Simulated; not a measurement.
The relaxed structure here is a generated cell of GePd: the first start was made by placing the elements on the sites of a structure type, and the end was not matched to a known phase here, so it may be hypothetical.

The end point of a relaxation of GePd. All values below come from r2SCAN (plane waves to 500 eV, PAW, scalar-relativistic).

```cif
data_Ge2Pd2
_chemical_formula_sum 'Pd2 Ge2'
_space_group_name_H-M_alt 'P 1'
_space_group_IT_number 1
_cell_length_a 3.69335
_cell_length_b 3.69335
_cell_length_c 5.70266
_cell_angle_alpha 90.000
_cell_angle_beta 90.000
_cell_angle_gamma 120.000
loop_
_space_group_symop_operation_xyz
  'x, y, z'
loop_
_atom_site_label
_atom_site_type_symbol
_atom_site_fract_x
_atom_site_fract_y
_atom_site_fract_z
_atom_site_occupancy
Pd1 Pd 0.00000 0.00000 0.00000 1
Pd2 Pd 0.00000 0.00000 0.50000 1
Ge1 Ge 0.33333 0.66667 0.25000 1
Ge2 Ge 0.66667 0.33333 0.75000 1
```

### Question
Determine the symmetry and give the standard cell with its independent sites.

### Answer
Space group P6₃/mmc (No. 194); a = b = 3.693 Å, c = 5.703 Å, α = β = 90.00°, γ = 120.00°

```json
[
 {"atom": "Pd", "site": "2a", "symmetry": "-3m.", "x": "0.0000", "y": "0.0000", "z": "0.0000"},
 {"atom": "Ge", "site": "2c", "symmetry": "-6m2", "x": "0.3333", "y": "0.6667", "z": "0.2500"}
]
```

This is the NiAs type.

### Question
Give the shortest distances between elements (the closest pairs, up to four, under 3.6 Å).

### Answer
Ge–Pd 2.57 Å; Pd–Pd 2.85 Å; Ge–Ge 3.56 Å.

- Volume per atom = 16.84 Å³
- Density = 8.83 g/cm³
- Band gap = no gap (metallic)
- Density of states at the Fermi level = about 0.40 states/eV/atom (0.05 eV Fermi–Dirac broadening, 15×15×8 k-mesh)

No spin polarisation in the result.

The run could not lose the symmetry of its start, so the end can be a saddle point.

All atoms sit on sites fixed by symmetry, so only the cell could relax.
